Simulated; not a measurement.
Input:

Input:
```yaml
crystal:
  lattice:
    - [-1.9201263106, 1.9201263106, 1.8861039065]
    - [1.9201263106, -1.9201263106, 1.8861039065]
    - [1.9201263106, 1.9201263106, -1.8861039065]
  atoms:
    - { symbol: In, position: [0.0, 0.0, 0.0] }
kpoints:
  mp_grid: { grid: [15, 15, 15] }
basis: { xc_grid: 2 }
hamiltonian:
  xc: pbe
  pseudopotentials: { kind: paw }
scf:
  occupations: { method: gaussian, width: 0.1 }
relax:
  f_tol: 0.01
  max_steps: 60
  cell: { stress_tol: 0.008 }
output: { eigenvalues: true }
```

Output (shortened):

```
Pseudopotential: In, paw, valence charge 13
Functional definition: PBE
Crystal: 1 atoms, lattice volume = 27.815 Å³
Basis set: ecut = 420 eV, 547 PW (Γ), exchange–correlation on 48×48×48 points (8 copies of the dense FFT grid, shifted against one another)
Bands: 11, of which v1, the nominal top of the filled ones, is band 7 counted from 1 (6 counted from 0)
Symmetry: 16 space group operations
Space group: I4/mmm (ITA 139), of the structure as read, at distance tolerance 3.0e-5 Å
k-points: 288 of 3375
SCF 1 converged in 7 iterations: F = -5597.834772 eV  dr2 = 8.92e-8
relax step   1: F+E_penalty+E_count = -5597.83477230 eV  Δ(F+E_penalty+E_count) = +0.000e0 eV  max|allowed force component| = 0.000e0 eV/Å  Δτ_max = 0.0000 Å  P = -0.080 GPa  Ω = 27.815 Å³  (7 SCF iters, dr2 threshold 1.00e-7 eV, accepted)
Crystal: 1 atoms, lattice volume = 27.767 Å³
SCF 2 converged in 3 iterations: F = -5597.835039 eV  dr2 = 5.10e-8
relax step   2: F+E_penalty+E_count = -5597.83503876 eV  Δ(F+E_penalty+E_count) = -2.665e-4 eV  max|allowed force component| = 0.000e0 eV/Å  Δτ_max = 0.0000 Å  P = -0.020 GPa  Ω = 27.767 Å³  energy of the carried Pulay correction = +1.231e-5 eV  (3 SCF iters, …
Crystal: 1 atoms, lattice volume = 27.688 Å³
Basis set: ecut = 420 eV, 555 PW (Γ), exchange–correlation on 48×48×48 points (8 copies of the dense FFT grid, shifted against one another)
SCF 3 converged in 5 iterations: F = -5597.836830 eV  dr2 = 1.59e-8
relax step   3: F+E_penalty+E_count = -5597.83683041 eV  Δ(F+E_penalty+E_count) = -1.792e-3 eV  max|allowed force component| = 0.000e0 eV/Å  Δτ_max = 0.0000 Å  P = +0.031 GPa  Ω = 27.688 Å³  energy of the carried Pulay correction = +3.311e-5 eV  (5 SCF iters, …
Crystal: 1 atoms, lattice volume = 27.558 Å³
Basis set: ecut = 420 eV, 537 PW (Γ), exchange–correlation on 48×48×48 points (8 copies of the dense FFT grid, shifted against one another)
SCF 4 converged in 5 iterations: F = -5597.835017 eV  dr2 = 9.33e-9
relax step   4: F+E_penalty+E_count = -5597.83501686 eV  Δ(F+E_penalty+E_count) = +1.814e-3 eV  max|allowed force component| = 0.000e0 eV/Å  Δτ_max = 0.0000 Å  P = +0.273 GPa  Ω = 27.558 Å³  energy of the carried Pulay correction = +6.707e-5 eV  (5 SCF iters, …
Crystal: 1 atoms, lattice volume = 27.753 Å³
SCF 5 converged in 8 iterations: F = -5597.836535 eV  dr2 = 1.67e-13
relax step   5: F+E_penalty+E_count = -5597.83653470 eV  Δ(F+E_penalty+E_count) = +2.957e-4 eV  max|allowed force component| = 0.000e0 eV/Å  Δτ_max = 0.0000 Å  P = +0.003 GPa  Ω = 27.753 Å³  energy of the carried Pulay correction = +1.678e-5 eV  (8 SCF iters, …
Crystal: 1 atoms, lattice volume = 27.749 Å³
SCF 6 converged in 8 iterations: F = -5597.837156 eV  dr2 = 3.03e-14
relax step   6: F+E_penalty+E_count = -5597.83715563 eV  Δ(F+E_penalty+E_count) = -3.252e-4 eV  max|allowed force component| = 0.000e0 eV/Å  Δτ_max = 0.0000 Å  P = -0.024 GPa  Ω = 27.749 Å³  energy of the carried Pulay correction = +1.768e-5 eV  (8 SCF iters, accepted)
Crystal: 1 atoms, lattice volume = 27.727 Å³
Basis set: ecut = 420 eV, 553 PW (Γ), exchange–correlation on 48×48×48 points (8 copies of the dense FFT grid, shifted against one another)
SCF 7 converged in 3 iterations: F = -5597.837176 eV  dr2 = 5.53e-9
relax step   7: F+E_penalty+E_count = -5597.83717573 eV  Δ(F+E_penalty+E_count) = -2.009e-5 eV  max|allowed force component| = 0.000e0 eV/Å  Δτ_max = 0.0000 Å  P = -0.002 GPa  Ω = 27.727 Å³  energy of the carried Pulay correction = +2.314e-5 eV  (3 SCF iters, …
Crystal: 1 atoms, lattice volume = 27.727 Å³
SCF 8 converged in 6 iterations: F = -5597.837168 eV  dr2 = 3.28e-14
relax step   8: F+E_penalty+E_count = -5597.83716775 eV  Δ(F+E_penalty+E_count) = +7.975e-6 eV  max|allowed force component| = 0.000e0 eV/Å  Δτ_max = 0.0000 Å  P = -0.009 GPa  Ω = 27.727 Å³  stress off target by 9.82e-3 GPa  SCF on the basis re-selected at …
Crystal: 1 atoms, lattice volume = 27.720 Å³
SCF 9 converged in 3 iterations: F = -5597.837170 eV  dr2 = 1.80e-10
relax step   9: F+E_penalty+E_count = -5597.83716972 eV  Δ(F+E_penalty+E_count) = -1.968e-6 eV  max|allowed force component| = 0.000e0 eV/Å  Δτ_max = 0.0000 Å  P = -0.001 GPa  Ω = 27.720 Å³  energy of the carried Pulay correction = +1.756e-6 eV  (3 SCF iters, …
Crystal: 1 atoms, lattice volume = 27.720 Å³
SCF 10 converged in 5 iterations: F = -5597.837168 eV  dr2 = 1.21e-13
relax step  10: F+E_penalty+E_count = -5597.83716850 eV  Δ(F+E_penalty+E_count) = +1.221e-6 eV  max|allowed force component| = 0.000e0 eV/Å  Δτ_max = 0.0000 Å  P = -0.001 GPa  Ω = 27.720 Å³  stress off target by 5.57e-4 GPa  SCF on the basis re-selected at …
SCF converged after 5 iterations
Stability not checked: this state was not tested for a lower state beside it, because too few of the mixer's solves of this state at the end of the SCF gave a …
Free energy (F): -5597.837168 eV
Harris-Foulkes:  -5597.837168 eV  (|F-HF|=1.82e-12)
Internal energy: -5597.835401 eV  (E = F + TS)
E sigma→0 (E₀):  -5597.836285 eV
Entropy (-TS):   -0.001767 eV (-1.767 meV/atom)
Fermi energy:    9.452057 eV
--- Per-component energies (eV) ---
  E_band       = -32.948061
  E_kinetic    = 240.752441
  E_local      = -1110.333175  (includes V_loc(G=0)·N_el)
  E_nonlocal   = 365.996860
  E_hartree    = 434.449383
  E_xc         = -215.818463
  E_vxc        = -99.705266  (∫ρ·V_xc dr)
  E_paw        = -4151.888665  (= ΣΔE_a)
  E_vpaw       = -298.557698  (= ΣTr[D̂ρ^β])
  E_aug_tail   = 0.000025  (compensation charges beyond the density's cutoff)
  E_ewald      = -1160.993808
  E_smearing   = -0.001767  (= −TS)
  E_closure    =  0.000000  (closes the sum)
  Σ components = -5597.837168   (vs F -5597.837168, Δ=0.00e0)
--- Forces (eV/Å), atoms counted from 1 ---
  atom   1  In     0.00000000     0.00000000     0.00000000
  max |Σ_I F_I| component: 0.0 eV/Å
--- Stress (GPa, compression-positive) ---
       -0.000557       0.000000       0.000000
        0.000000      -0.000557       0.000000
        0.000000       0.000000      -0.000504
  P = ⅓ Tr σ = -0.0005 GPa (-0.005 kbar)
--- Band table (eV; the first three rows and the last of 288) ---
  k-point 0: bands = ["-5.1981", "-5.1251", "-5.1251", "-4.9648", "-4.8925", "0.3148", "19.3952", "19.3952", "20.5962", "22.3092", "22.3092"]
  k-point 1: bands = ["-5.1922", "-5.1283", "-5.1108", "-4.9693", "-4.8946", "0.4070", "18.1871", "19.4108", "20.1804", "21.9584", "22.0056"]
  k-point 2: bands = ["-5.1769", "-5.1371", "-5.0699", "-4.9812", "-4.9006", "0.6849", "16.0797", "19.3035", "19.3743", "21.5319", "21.5737"]
  k-point 287: bands = ["-5.2531", "-5.2283", "-4.8176", "-4.8163", "-4.7964", "8.9729", "10.1997", "10.7973", "12.1345", "14.4359", "15.5902"]
--- Relaxed structure (8 steps of the walk, 6 accepted, 2 SCFs on fresh bases) ---
  F+E_penalty+E_count = -5597.83716850 eV   max|allowed force component| = 0.000e0 eV/Å   (the final SCF, on the basis selected at the relaxed cell)
  cell:  # Å, volume = 27.7204 Å³
    - [-1.9680578072367754, 1.9680578072367754, 1.7892213085601383]
    - [1.9680578072367754, -1.9680578072367754, 1.7892213085601383]
    - [1.9680578072367754, 1.9680578072367754, -1.7892213085601383]
  atoms:
    - { symbol: In, position: [0.0, 0.0, 0.0] }
```

Cost: about 50 core-seconds (a rough figure) on shared cores.

This is a hypothetical cell of indium, not its ordinary phase. The run started near bcc and ended at c/a = 0.91 in the body-centred setting, whereas ordinary indium, of the same space group, is a slightly stretched fcc lattice with c/a well above 1 in that setting. Symmetry was held in the PBE relaxation; whether a distortion lowers the energy is not shown. Spin–orbit coupling is left out wherever it is not named.

Potentials: the later of the program's two PAW sets.

The program is a plane-wave DFT code.
